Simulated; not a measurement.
Crystals of one structure type (dhcp (α-La type)), relaxed and computed with plane-wave PAW PBE+D3(BJ).

```tsv
crystal	a (Å)	V (Å³/atom)	spin order and moments (μB)
Mg	3.150	21.78	not spin-polarised
Co	2.471	10.58	ferromagnetic; net 1.62 per atom; largest site about 1.7
Tc	2.729	14.10	not spin-polarised
Re	2.758	14.65	not spin-polarised
Tl	3.469	29.38	not spin-polarised
```

Spin orders computed, not proven ground states: Co, dhcp (α-La type) ferromagnetic. Not the usual ambient phase: Mg, dhcp (α-La type); Co, dhcp (α-La type); Tc, dhcp (α-La type); Re, dhcp (α-La type); Tl, dhcp (α-La type). All cells were relaxed under the symmetry of their starts (and spin orders); stability against distortions was not tested throughout. Rows with no word on spin ran without spin polarisation. Scalar-relativistic: spin–orbit coupling is off unless named, which matters more the heavier the elements.
